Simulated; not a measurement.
Data:

TaAl:
```xyz
2
Lattice="0.0000 2.6156 2.6156 2.6156 0.0000 2.6156 2.6156 2.6156 0.0000" Properties=species:S:1:pos:R:3 pbc="T T T"
Ta     0.0000     0.0000     0.0000
Al     2.6156     2.6156     2.6156
```

This is the PBEsol-relaxed structure.

**Question.** All from DFT-PBEsol with PAW potentials, unless another level is named. Estimate the density of states at the Fermi level.

**Answer.** 0.34 states/eV per atom (mean over ±0.08 eV).

**Question.** Give the formation energy from the elements (no fitted shifts).

**Answer.** 0.54 eV/atom.

**Question.** Give the gap with spin–orbit coupling.

**Answer.** none (metallic).

Space group Fm-3m (rock salt). The start of the workflow was typed in or built on a structure type; neither database checked (COD, Materials Project) lists it. Whether it is the stable phase at ambient conditions was not checked. Symmetry was held in the PBEsol relaxation. At this level the phase is mechanically unstable. No spin polarisation was allowed. Its formation energy is positive at this level, so the cell may be metastable or incomplete. The references are the lowest solids computed at this level, not always the standard phases. Spin–orbit coupling is left out wherever it is not named.

Potentials: the earlier of the program's two PAW sets. The files were generated under PBE; for other functionals the program regenerates the frozen cores, and for LDA and PBEsol the local potential too.
